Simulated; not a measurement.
ZrTiB4 in space group Pmmm (No. 47; Ti on 1a, B on 2t, B on 2r, Zr on 1d), PBEsol in a plane-wave PAW code, all energies at zero smearing, with the estimated change up to a 700 eV cutoff added, with one set of potentials and settings (totals compare only within such a set). Cell of 6 atoms (1 Ti, 4 B, 1 Zr): -7219.640 eV.

| element | reference phase | E (eV/atom) |
|---|---|---|
| Ti | P6/mmm, 3 atoms in the cell | -2473.9163 |
| B | R-3m, 12 atoms in the cell | -152.6704 |
| Zr | Cmmm, 3 atoms in the cell | -4128.6684 |

Formation energy per atom, worked out: (-7219.640 − 1×(-2473.9163) − 4×(-152.6704) − 1×(-4128.6684))/6 = -1.062 eV/atom (-102 kJ per mol of atoms), at 0 K, without zero-point energy or fitted corrections.

The start of the workflow was typed in or built on a structure type; neither database checked (COD, Materials Project) lists it. Whether it is the stable phase at ambient conditions was not checked. The cell was relaxed with PBEsol under the symmetry of its start; its stability against distortions is not shown here. The run is not spin-polarised. The references are the lowest solids computed at this level, not always the standard phases.

Potentials: the earlier of the program's two PAW sets. The files were generated under PBE; for other functionals the program regenerates the frozen cores, and for LDA and PBEsol the local potential too.
